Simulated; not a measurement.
MgAl₃N₃O:
```
CELL_PARAMETERS angstrom
      5.04020     0.00000     0.00000
      0.00000     3.14731     0.00000
     -0.01058     0.00000     5.48235
ATOMIC_POSITIONS crystal
  Mg 0.48974 0.00000 0.33403
  Al 0.01513 0.50000 0.15426
  O  0.90552 0.00000 0.33403
  N  0.37015 0.50000 0.15098
  Al 0.48683 0.50000 0.83586
  Al 0.00751 0.00000 0.67784
  N  0.87262 0.50000 0.83108
  N  0.37249 0.00000 0.68193
```

Relaxed with r²SCAN.

Question: Give charges and volumes of the independent atoms from Bader basins, with the unnamed program at the r²SCAN level (PAW).

Answer: 

| atom | Bader charge (e) | Bader volume (Å³) |
|---|---|---|
| Mg1 | +1.70 | 4.9 |
| Al2 | +2.49 | 4.0 |
| O3 | -1.78 | 16.1 |
| N4 | -2.44 | 18.1 |
| Al5 | +2.49 | 3.8 |
| Al6 | +2.49 | 4.0 |
| N7 | -2.48 | 18.2 |
| N8 | -2.47 | 18.0 |

Space group Pm. The start of the workflow was typed in or built on a structure type; neither database checked (COD, Materials Project) lists it. Whether it is the stable phase at ambient conditions was not checked. The cell was relaxed with r²SCAN under the symmetry of its start; whether a distortion lowers the energy is not shown.

Potentials: the earlier of the program's two PAW sets. The files were generated under PBE; for other functionals the program regenerates the frozen cores, and for LDA and PBEsol the local potential too.
